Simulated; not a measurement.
A comparison from first-principles data. When phonons scatter at every half wavelength, the thermal conductivity falls to a floor that sound speeds and atom density alone fix.

The reference row is ZrO2. High-temperature limit of the Cahill–Pohl model. A layer 20 nm thick carries 3 GW/m².

Methods, by column: v_l, v_t, Young's modulus: LDA, elastic tensor, Hill average; volume per atom: LDA, relaxed cell; gap: LDA.

Runs started from generated or typed cells of the structure named: CuI; MgS; ZrO2. Over 15 meV/atom above the lowest phase of their formula at hand: ZrO2 (27 meV/atom, r²SCAN). Known as high-temperature phases, here as static cells: ZrO2. Spin–orbit coupling is left out unless named; in separate runs it moves the gap by CuI −0.15 eV (r²SCAN), SrTe −0.27 eV (r²SCAN); it moves the gap of ZrO2 by under 0.05 eV.

The figures follow from the printed values by these rules: κ_min = k_B n^(2/3)(v_l + 2v_t)/2.48 = 0.5567 (v_l + 2v_t)/V^(2/3); drop = flux × thickness/κ_min; relative value = κ_min/κ_min,ref.

| crystal | v_l (km/s) | v_t (km/s) | V (Å³/atom) | Young's modulus (GPa) | E_g (eV) | κ_min (W/(m·K)) | temperature drop (K) | κ_min (relative) |
|---|---|---|---|---|---|---|---|---|
| CuI (zinc blende) | 3.60 | 1.72 | 25.18 | 50.3 | 1.22 | … | … | … |
| LiF (rock salt) | 7.67 | 4.64 | 7.47 | 151 | 9.70 | … | … | … |
| MgS (rock salt) | 7.62 | 4.59 | 16.87 | 142 | 2.65 | 1.422 | 42 | 0.84 |
| SrTe (rock salt) | 3.71 | 2.15 | 34.74 | 59.2 | 1.44 | … | … | … |
| ZrO2 (P4₂/nmc), reference | 7.23 | 3.79 | 10.78 | 238 | 3.98 | 1.690 | 36 | 1.00 |
| CaO (rock salt) | 8.28 | 4.94 | 13.04 | 213 | 3.45 | 1.825 | 33 | 1.08 |
| LiCl (rock salt) | 5.81 | 3.46 | 15.29 | 67.5 | 6.48 | 1.150 | 52 | 0.68 |
| KF (rock salt) | 5.06 | 2.75 | 17.20 | 54.6 | 6.37 | 0.882 | 68 | 0.52 |

### Question
Some entries are withheld; supply them.

### Answer

- LiF: κ_min = 0.5567 × (7.67 + 2 × 4.64)/7.47^(2/3) = 2.469 W/(m·K); temperature drop: 3 GW/m² × 20 nm/2.469 = 24 K; relative κ_min: 2.469/1.690 = 1.46.
- CuI: κ_min = 0.5567 × (3.60 + 2 × 1.72)/25.18^(2/3) = 0.456 W/(m·K); temperature drop: 3 GW/m² × 20 nm/0.456 = 130 K; relative κ_min: 0.456/1.690 = 0.27.
- SrTe: κ_min = 0.5567 × (3.71 + 2 × 2.15)/34.74^(2/3) = 0.419 W/(m·K); temperature drop: 3 GW/m² × 20 nm/0.419 = 140 K; relative κ_min: 0.419/1.690 = 0.25.

In order of relative κ_min, lowest first: SrTe (0.25 ± 0.011), CuI (0.27 ± 0.012), KF (0.52 ± 0.023), LiCl (0.68 ± 0.030), MgS (0.84 ± 0.037), ZrO2 (1.00 ± 0.044), CaO (1.08 ± 0.048), LiF (1.46 ± 0.065). The ± follows from allowances picked for this note (v_l 5 %, v_t 5 %, volume per atom 4 %), carried to first order and added in quadrature, each row's own inputs moving alone; ≈ joins neighbours closer than their two ± added in quadrature. On this figure 5 of 7 candidates do clearly better than the reference.

κ_min estimates the floor for disordered forms near or above the Debye temperature; it is no prediction for the crystal, which as a rule conducts more, and far more where bonds are stiff. Only crystals with gaps over 1.2 eV at this level were drawn, so that electrons carry little heat when undoped. Where several phases of a formula are at hand, those over 0.1 eV/atom above the lowest were not drawn (by r²SCAN where it compared them, else by the largest value; a layered or molecular lowest phase counts only with a dispersion term); other phases could lie lower still. Crystals of Pb, Bi, Tl or Hg, those whose gap spin–orbit coupling moves by over 0.3 eV, and those of Te, I or Sb with no such test at hand were not drawn. Each row is the phase named, which need not be the stable one under ambient conditions. The rows are a sample and no shortlist: familiar crystals first, some related and some not, whatever their agreement with measurement; tables with many equal figures were not kept. Limits of the draw: no hydrogen; for moduli and speeds, an anisotropy index under 2.5, no layered crystals; no unfamiliar magnets, and cubic perovskites only if shown or known to be stable. As a rule kept out of such tables: 4f compounds, open-shell compounds run without a Hubbard term, cells found unstable in the tests at hand, cells close to a higher symmetry, and runs set to a pressure or over 12 % in volume from the crystal's fullest run.
